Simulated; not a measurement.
Input:

TiS₂:
```xyz
3
Lattice="3.3148 0.0000 0.0000 -1.6574 2.8707 0.0000 0.0000 0.0000 5.4465" Properties=species:S:1:pos:R:3 pbc="T T T"
Ti     0.0000     0.0000     0.0000
S      0.0000     1.9138     1.4211
S      1.6574     0.9569     4.0254
```

This is the LDA-relaxed structure.

### Question
All from DFT-LDA with PAW potentials, unless another level is named. Estimate the electronic character.

### Answer
metallic (no gap).

### Question
Give the formation energy from the elements (no fitted shifts).

### Answer
-1.40 eV/atom.

### Question
Give the density of states at the Fermi level.

### Answer
0.20 states/eV per atom (mean over ±0.08 eV).

Space group P-3m1 (CdI2 type). Symmetry was held in the LDA relaxation; phonons on a q-mesh show no instability. No spin polarisation was allowed. A crystal of weakly bound layers computed without a dispersion correction: the cell and the soft elastic constants depend strongly on that. The references are the lowest solids computed at this level, not always the standard phases.

Potentials: the later of the program's two PAW sets.
